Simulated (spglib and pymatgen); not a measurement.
```
CELL_PARAMETERS angstrom
      3.54874     0.00000     0.00000
     -1.77437     3.07330     0.00000
      0.00000     0.00000     5.59707
ATOMIC_POSITIONS crystal
  Pt 0.00000 0.00000 0.00000
  S  0.66667 0.33333 0.77966
  S  0.33333 0.66667 0.22034
```

Problem. Give the reciprocal lattice vectors (with 2π) and the volume of the Brillouin zone.

Solution. rows in 1/Å:
```
1.7705  1.0222  0.0000
0.0000  2.0444  0.0000
0.0000  0.0000  1.1226
```

Zone volume 4.063 Å⁻³.

Problem. How many irreducible k-points remain of a Γ-centred 14×14×8 mesh, with time reversal?

Solution. 168 of 1568.

Structure: Materials Project mp-762, relaxed with DFT. (spglib and pymatgen; tolerance 0.01 Å.)
